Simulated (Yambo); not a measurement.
Here is the system:

```
CELL_PARAMETERS angstrom
      3.86336     0.00000     0.00000
     -1.93168     3.34577     0.00000
      0.00000     0.00000     6.36973
ATOMIC_POSITIONS crystal
  Si 0.66667 0.33333 0.87470
  Si 0.33333 0.66667 0.37470
  Ge 0.66667 0.33333 0.50030
  Ge 0.33333 0.66667 0.00030
```

Workflow: norm-conserving PBE (stringent potentials; Quantum ESPRESSO, 124 Ry, scalar-relativistic), then G0W0 in Yambo (3×3×2 Γ-centred k mesh, bands 9 to 379 and a 15 Ry block in the screening, 379 bands in G with the Bruneval-Gonze terminator, plasmon pole fitted at 27.2 eV).

Give the PBE and G0W0 gaps between the band edges found on this mesh, and say where the edges lie.

Edges: Γ → Γ. PBE: 0.54 eV; G0W0: 1.12 eV. The mesh misses an edge: along a dense path the PBE gap is 0.39 eV. Convergence of the G0W0 settings was not tested. The k mesh is coarse. Spin-orbit splittings are left out.

Geometry strained from the cell relaxed with PBEsol, atoms relaxed again.

The structure is a Materials Project entry; no match was found in the copy of COD used, and its stability was not checked.
